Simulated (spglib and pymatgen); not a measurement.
# TaSi₂ in P6₂22

Space group P6₂22 (No. 180); a = b = 4.7686 Å, c = 6.5214 Å, α = β = 90.00°, γ = 120.00°

```tsv
atom	site	symmetry	x	y	z
Ta	3d	222	0.5000	0.0000	0.5000
Si	6j	..2	0.3172	0.1586	0.1667
```

Q: Describe the stacking of atomic layers parallel to (110) and the surface mesh of an ideal cut.

A: Surface mesh 6.521 Å × 8.260 Å, angle 90.0°, area 53.86 Å². The stacking repeats (up to a lateral shift) every 2.384 Å. Layers (atoms within 0.1 Å grouped), per mesh:

```tsv
layer	height (Å)	atoms	gap to next (Å)
1	0.00	Si2 Ta	1.19
2	1.19	Si4 Ta2	1.19
```

Coordinates from mp-517 of the Materials Project (computed, not measured). By spglib and pymatgen, symprec 0.01 Å.
